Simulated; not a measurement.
RaS in the WC-type structure

Computed with an electronic-structure code (plane waves, PAW, 600 eV cutoff): r²SCAN, scalar-relativistic, no spin polarisation, Γ-centred 6×6×6 mesh, 0.05 eV Gaussian smearing. The datasets are the program's generated set soft_2.

```yaml
crystal:
  lattice:
    - [4.48476, 0.00000, 0.00000]
    - [-2.24238, 3.88391, 0.00000]
    - [0.00000, 0.00000, 4.09192]
  atoms:
    - { symbol: Ra, position: [0.00000, 0.00000, 0.00000] }
    - { symbol: S, position: [0.66667, 0.33333, 0.50000] }
```

This is a trial structure: the heavier alkaline earths' oxides and chalcogenides take the rock-salt structure.

The run above is the reference. The same cell was run again with other input settings; several of them aren't fit for production, so the rows show the settings' effect and aren't properties of the material.

| keys changed | outcome | ΔE (meV/atom) | P (GPa) | gap on the mesh (eV) | cell moment (μB) | largest force component (eV/Å) | SCF iterations | rough core-seconds | new warnings |
| --- | --- | --- | --- | --- | --- | --- | --- | --- | --- |
| none (reference) | converged | 0.0 | 0.0 | 2.44 | – | 0.000 | – | – | – |
| basis.ecutrho_ratio: 5 → 8; hamiltonian.dispersion: "d4" | converged | – | -0.5 | 2.44 | – | 0.000 | 7 | 40 | – |
| kpoints.mp_grid.grid: [6, 6, 6] → [8, 8, 8]; basis.ecutwfc: 600 → "200 eV"; scf.occupations.width: 0.05 → null; scf.occupations.method: "gaussian" → "tetrahedron_uncorrected" | converged | 17120.3 | -0.9 | 2.40 | – | 0.000 | 7 | 9 | band table not solved further; cutoff below recommended |
| hamiltonian.xc: "r2scan" → "pbesol"; scf.occupations.method: "gaussian" → "cold"; scf.occupations.width: 0.05 → 0.15 | converged | – | -1.7 | 1.88 | – | 0.000 | 7 | 15 | – |
| scf.occupations.method: "gaussian" → "cold"; scf.occupations.width: 0.05 → 0.025; kpoints.mp_grid.grid: [6, 6, 6] → [8, 8, 8] | converged | -0.1 | 0.0 | 2.44 | – | 0.000 | 7 | 40 | – |
| scf.eigensolver.kind: "davidson"; basis.precision: "f64"; scf.lower_state_search: "light" | converged | 0.0 | 0.0 | 2.44 | – | 0.000 | 7 | 30 | – |

These changes also left energy (to 0.1 meV/atom), pressure, gap, moment and forces as in the reference: scf.lower_state_search: "off".

ΔE is the energy with the smearing extrapolated to zero. It is left out where the change alters the Hamiltonian or the spin treatment. The varied runs start from atomic densities (corrected by the program's trained start where that serves), with the default search for lower states unless a row changes it.

Q: What happens with these changes: kpoints.mp_grid.grid: [6, 6, 6] → [5, 5, 5]; scf.eigensolver.kind: "davidson"; basis.precision: "f64"?

A: outcome converged, ΔE (meV/atom) 0.2, P (GPa) 0.0, gap on the mesh (eV) 2.44, largest force component (eV/Å) 0.000, SCF iterations 7, rough core-seconds 23.

Q: What happens with these changes: crystal.symmetry: {"detect": false}; basis.ecutwfc: 600 → "400 eV"?

A: outcome converged, ΔE (meV/atom) 7.5, P (GPa) 0.0, gap on the mesh (eV) 2.44, largest force component (eV/Å) 0.000, SCF iterations 7, rough core-seconds 60, new warnings cutoff below recommended.

The pair part of a dispersion correction pulls inward (a three-body part mostly pushes out), and in metals and ionic crystals with large ions it often overbinds.

Of the reference: Semilocal functionals underestimate band gaps, commonly by a third or more. No spin–orbit coupling, a notable omission for heavy elements.

Hardware used for the timed runs behind this: 2 threads of Arm Neoverse N1. The hosts were shared, and the program was a development build.
